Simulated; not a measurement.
CeRuAu3: settings compared

The input file (plane waves):

```yaml
crystal:
  lattice:
    - [4.484133, 0.0, 0.0]
    - [0.0, 4.484133, 0.0]
    - [0.0, 0.0, 4.484133]
  atoms:
    - { symbol: Ce, position: [0.0, 0.0, 0.0] }
    - { symbol: Au, position: [0.0, 0.5, 0.5] }
    - { symbol: Au, position: [0.5, 0.0, 0.5] }
    - { symbol: Au, position: [0.5, 0.5, 0.0] }
    - { symbol: Ru, position: [0.5, 0.5, 0.5] }
  symmetry: { tolerance: 0.0003 }
kpoints:
  mp_grid: { grid: [4, 4, 4], shift: [0, 0, 0] }
magnetization:
  spin_polarized: false
scf:
  occupations: { method: fermi_dirac }
hamiltonian:
  pseudopotentials: { kind: paw }
  xc: pbe
basis:
  ecutwfc: 420
output:
  forces: true
  stress: true
  eigenvalues: true
relax:
  max_steps: 40
  cell: {}
```

Launch command:

```bash
dft run input.yaml --threads 1 --pin off --max-ram 2560MiB --backend cpu --events-out ev --progress --plain --runs-dir out
```

Origin of the cell: a known structure type with other elements, at an estimated volume, so it need not be a known compound.

The smearing width isn't typed, so it takes its default of 0.1 eV.

Output of this run (shortened):

```
SCF iter   1: F=—  HF=-51895.670155 eV  Δρ=4.07e-2  dr2=2.69e0
SCF iter   2: F=—  HF=-51895.610009 eV  Δρ=2.10e-2  dr2=7.19e-1
SCF iter   3: F=—  HF=-51895.588188 eV  Δρ=1.54e-3  dr2=3.05e-3
SCF iter   4: F=—  HF=-51895.587389 eV  Δρ=3.50e-4  dr2=7.32e-5
SCF iter   5: F=—  HF=-51895.587226 eV  Δρ=8.17e-5  dr2=4.98e-6
SCF iter   6: F=—  HF=-51895.587225 eV  Δρ=3.18e-5  dr2=1.16e-6
SCF iter   7: F=-51895.587225 eV  HF=-51895.587225 eV  Δρ=6.79e-6  dr2=4.05e-8
relax step   1: F+E_penalty+E_count = -51895.587225 eV  Δ(F+E_penalty+E_count) = +0.000e0 eV  max|allowed force component| = 0.0 eV/Å  Δτ_max = 0.0000 Å  P = +64.208 GPa  Ω = 90.164 Å³  (7 SC […]
relax step   2: F+E_penalty+E_count = -51899.286973 eV  Δ(F+E_penalty+E_count) = -3.700e0 eV  max|allowed force component| = 0.0 eV/Å  Δτ_max = 0.0000 Å  P = +25.983 GPa  Ω = 104.004 Å³  ener […]
relax step   3: F+E_penalty+E_count = -51900.510200 eV  Δ(F+E_penalty+E_count) = -1.223e0 eV  max|allowed force component| = 0.0 eV/Å  Δτ_max = 0.0000 Å  P = +8.206 GPa  Ω = 116.077 Å³  energ […]
relax step   4: F+E_penalty+E_count = -51900.706481 eV  Δ(F+E_penalty+E_count) = -1.963e-1 eV  max|allowed force component| = 0.0 eV/Å  Δτ_max = 0.0000 Å  P = +1.757 GPa  Ω = 122.639 Å³  ener […]
relax step   5: F+E_penalty+E_count = -51900.717189 eV  Δ(F+E_penalty+E_count) = -1.071e-2 eV  max|allowed force component| = 0.0 eV/Å  Δτ_max = 0.0000 Å  P = -0.067 GPa  Ω = 124.830 Å³  ener […]
relax step   6: F+E_penalty+E_count = -51900.717233 eV  Δ(F+E_penalty+E_count) = -4.318e-5 eV  max|allowed force component| = 0.0 eV/Å  Δτ_max = 0.0000 Å  P = -0.001 GPa  Ω = 124.747 Å³  ener […]
relax step   7: F+E_penalty+E_count = -51900.772436 eV  Δ(F+E_penalty+E_count) = -5.520e-2 eV  max|allowed force component| = 0.0 eV/Å  Δτ_max = 0.0000 Å  P = +0.966 GPa  Ω = 124.747 Å³  stress off target by 9.66e-1 GPa […]
relax step   8: F+E_penalty+E_count = -51900.776275 eV  Δ(F+E_penalty+E_count) = -3.839e-3 eV  max|allowed force component| = 0.0 eV/Å  Δτ_max = 0.0000 Å  P = +0.144 GPa  Ω = 125.954 Å³  ener […]
relax step   9: F+E_penalty+E_count = -51900.776316 eV  Δ(F+E_penalty+E_count) = -4.115e-5 eV  max|allowed force component| = 0.0 eV/Å  Δτ_max = 0.0000 Å  P = +0.003 GPa  Ω = 126.167 Å³  ener […]
relax step  10: F+E_penalty+E_count = -51900.776609 eV  Δ(F+E_penalty+E_count) = -2.935e-4 eV  max|allowed force component| = 0.0 eV/Å  Δτ_max = 0.0000 Å  P = -0.001 GPa  Ω = 126.167 Å³  stress off target by 1.09e-3 GPa […]
SCF 10 converged in 9 iterations: F = -51900.776609 eV  dr2 = 2.16e-14
basis re-selected at this cell: Δ(F+E_penalty+E_count) = -2.935e-4 eV, ΔP = -0.004 GPa vs the last step (what re-selecting the basis moved, of the pressure what is left beyond the Pulay corre […]
SCF converged after 9 iterations
Free energy (F): -51900.776609 eV
Harris-Foulkes:  -51900.776609 eV  (|F-HF|=2.91e-11)
Internal energy: -51900.228468 eV  (E = F + TS)
E sigma→0 (E₀):  -51900.502539 eV
Entropy (-TS):   -0.548141 eV (-109.628 meV/atom)
Fermi energy:    13.659592 eV
--- Per-component energies (eV) ---
  E_band       = -1231.581451
  E_kinetic    = 2686.897607
  E_local      = -10685.213485  (includes V_loc(G=0)·N_el)
  E_nonlocal   = 537.780468
  E_hartree    = 4404.399030
  E_xc         = -1090.137363
  E_vxc        = -1302.215628  (∫ρ·V_xc dr)
  E_paw        = -38065.321334  (= ΣΔE_a)
  E_vpaw       = -1277.632612  (= ΣTr[D̂ρ^β])
  E_aug_tail   = 0.004138  (compensation charges beyond the density's cutoff)
  E_ewald      = -9688.637529
  E_smearing   = -0.548141  (= −TS)
  Σ components = -51900.776609   (vs F -51900.776609, Δ=0.00e0)
--- Forces (eV/Å), atoms counted from 1 ---
  atom   1  Ce     0.000000    -0.000000     0.000000
  atom   2  Au     0.000000    -0.000000    -0.000000
  atom   3  Au     0.000000    -0.000000    -0.000000
  atom   4  Au     0.000000     0.000000    -0.000000
  atom   5  Ru     0.000000     0.000000     0.000000
  max |Σ_I F_I| component: 0.0 eV/Å
--- Stress (GPa, compression-positive) ---
       -0.001088       0.000000       0.000000
        0.000000      -0.001088      -0.000000
        0.000000      -0.000000      -0.001088
  P = ⅓ Tr σ = -0.0011 GPa (-0.011 kbar)
--- Relaxed structure (8 steps of the walk, 8 accepted, 2 SCFs on fresh bases) ---
  F+E_penalty+E_count = -51900.776609 eV   max|allowed force component| = 0.0 eV/Å   (the final SCF, on the basis selected at the relaxed cell)
  cell:  # Å, volume = 126.1674 Å³
    - [5.015517, 0.0, 0.0]
    - [0.0, 5.015517, 0.0]
    - [0.0, 0.0, 5.015517]
  atoms:
    - { symbol: Ce, position: [0.0, 0.0, 0.0] }
    - { symbol: Au, position: [0.0, 0.500000, 0.500000] }
    - { symbol: Au, position: [0.500000, 0.0, 0.500000] }
    - { symbol: Au, position: [0.500000, 0.500000, 0.0] }
    - { symbol: Ru, position: [0.500000, 0.500000, 0.500000] }
```

The same input was run again with these changes:

1. `scf.lower_state_search` default → "off"
2. `scf.occupations.method` fermi_dirac → tetrahedron
3. `kpoints.mp_grid.grid` [4, 4, 4] → [5, 5, 5]
4. `basis.ecutwfc` 420 → "250 eV"; `scf.mixing.preconditioner` default → local_kerker

```
 run                       end  SCF iterations  volume (Å³/atom)  max force component (eV/Å)  moment (μB)  ΔE(σ→0) (meV/atom)
base                 converged              80             25.23                       0.000            –                   0
   1                 converged              80             25.23                       0.000            –                0.00
   2                 converged             194             25.09                       0.000            –              -10.14
   3                 converged              77             25.21                       0.000            –              -40.85
   4  relaxation steps ran out             422                 –                           –            –                   –
```

Energies are compared only where functional, datasets, charge and starting cell are the same.

Caveats of the base run: f shells without a U or exact exchange are poorly placed; no spin polarisation, so a magnetic state may lie lower; no spin-orbit coupling, though heavy elements are present; the k mesh is coarse if the cell is a metal; the relaxation held the start's symmetry, so the end may be a saddle point.

Run 2: forces and stress under tetrahedra may miss the slope of the energy.

The base run took 38 s on 1 thread of Arm Neoverse V2 (shared host), peak memory 0.43 GiB, from the program's own first density.
